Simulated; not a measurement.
A starting guess for Bi$_{2}$S$_{3}$:

```yaml
crystal:
  lattice:
    - [4.51547, 0.00000, 0.00000]
    - [-2.25774, 3.91052, 0.00000]
    - [0.00000, 0.00000, 7.03579]
  atoms:
    - { symbol: Bi, position: [0.33333, 0.66667, 0.24670] }
    - { symbol: Bi, position: [0.66667, 0.33333, 0.75330] }
    - { symbol: S, position: [0.00000, 0.00000, 0.00000] }
    - { symbol: S, position: [0.33333, 0.66667, 0.64700] }
    - { symbol: S, position: [0.66667, 0.33333, 0.35300] }
```

Question: What pressure and largest force component does PBEsol (plane waves, PAW) find here?

Answer: 0.6 GPa and 0.64 eV/Å.

Question: Cell and atoms are relaxed under the start's symmetry. What changes?

Answer: The volume grows by 6.1 % and the energy changes by -106 meV/atom; space group P-3m1. Structure at the end of this first relaxation, on a coarse k-mesh:
```yaml
crystal:
  lattice:
    - [3.99475, 0.00000, 0.00000]
    - [-1.99738, 3.45956, 0.00000]
    - [0.00000, 0.00000, 9.53419]
  atoms:
    - { symbol: Bi, position: [0.33333, 0.66667, 0.19360] }
    - { symbol: Bi, position: [0.66667, 0.33333, 0.80640] }
    - { symbol: S, position: [0.00000, 0.00000, 0.00000] }
    - { symbol: S, position: [0.33333, 0.66667, 0.65512] }
    - { symbol: S, position: [0.66667, 0.33333, 0.34488] }
```

The cell is a constructed one: a structure type filled with these elements; neither database checked (COD, Materials Project) lists it. COD files the formula under space group No. 62. Whether it is the stable phase at ambient conditions was not checked. The PBEsol relaxation kept the symmetry of its start; its stability against distortions is not shown here. Scalar-relativistic: spin–orbit coupling is off unless named, which matters more the heavier the elements.

Potentials: the earlier of the program's two PAW sets. The files were generated under PBE; for other functionals the program regenerates the frozen cores, and for LDA and PBEsol the local potential too.
